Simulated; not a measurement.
The relaxed structure here is a generated cell of SnSe: the first start was made by a random draw of sites in a space group, and the end was not matched to a known phase here, so it may be hypothetical. Known forms of SnSe include space group No. 62.

A relaxed structure of SnSe. Space group P4/mmm (No. 123). Computed with PBEsol (plane waves to 420 eV, PAW, scalar-relativistic).

Space group P4/mmm (No. 123); a = b = 2.934 Å, c = 5.813 Å, α = β = γ = 90.00°

| atom | site | symmetry | x | y | z |
|---|---|---|---|---|---|
| Se | 1b | 4/mmm | 0.0000 | 0.0000 | 0.5000 |
| Sn | 1a | 4/mmm | 0.0000 | 0.0000 | 0.0000 |

```yaml
volume_per_atom: 25.02 Å³
band_gap: zero (metallic)
Density of states at the Fermi level: about 0.74 states/eV/atom (0.05 eV Fermi–Dirac broadening, 16×16×8 k-mesh)
shortest_distances: Se–Sn 2.91 Å; Se–Se 2.93 Å; Sn–Sn 2.93 Å
k-mesh: 16×16×8
```

Band energies at high-symmetry points (eV from the Fermi level; labels of this space group; no spin-orbit coupling), from −5 eV up to 2.7 eV:

```json
[
 {"point": "Γ", "energies": "1.56 1.56"},
 {"point": "X", "energies": "-3.91 -3.17"},
 {"point": "M", "energies": "-4.12 -4.12 -2.17 -1.76 -0.65 -0.65"},
 {"point": "Z", "energies": "-2.50 -1.20 1.64 1.64"},
 {"point": "R", "energies": "-4.06 -0.49 1.64"},
 {"point": "A", "energies": "-3.89 -3.89 -3.75 -1.29 -1.29 1.98"}
]
```

No spin polarisation in the result.

The run could not lose the symmetry of its start: the end is stationary, and may be a saddle point rather than a minimum.
